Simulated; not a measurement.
CaO in space group P6_3/mmc (No. 194; Ca on 2d, O on 2c) at seven volumes, plane-wave PAW PBEsol, shape and atoms relaxed at each. One row is withheld.

```
V (Å³/atom)  P (GPa)  gap on the k-mesh (eV)
-----------  -------  ----------------------
14.627         10.69                    3.49
15.109          6.54                    3.36
15.591          3.01                    3.25
16.074         -0.01                    3.14
16.556             ?                       ?
17.038         -4.77                    2.92
17.520         -6.64                    2.82
```

Q: Fit the shown pressures and predict the withheld one.

A: P = (3/2)B₀(x^(7/2) − x^(5/2))[1 + (3/4)(B′ − 4)(x − 1)] with x = (V₀/V)^(2/3). Least squares on the six rows gives V₀ = 16.073 Å³/atom, B₀ = 92.6 GPa, B′ = 4.29. At V = 16.556, x = 0.9805 and P = -2.57 GPa. The run itself gave -2.58 GPa.

Q: Do the same for the gap.

A: A parabola in y = ln(V/V₀) gives E_g = 3.14 + (-3.7)y + (0)y² eV; at y = 0.0296 that is 3.03 eV. The run gave 3.03 eV.

The first step of the workflow began from a Materials Project structure, measured or hypothetical; the Crystallography Open Database copy checked does not list it. It is not the phase usual at ambient conditions (space group No. 225). The cell was relaxed with PBEsol under the symmetry of its start; whether a distortion lowers the energy is not shown.

Potentials: the later of the program's two PAW sets.
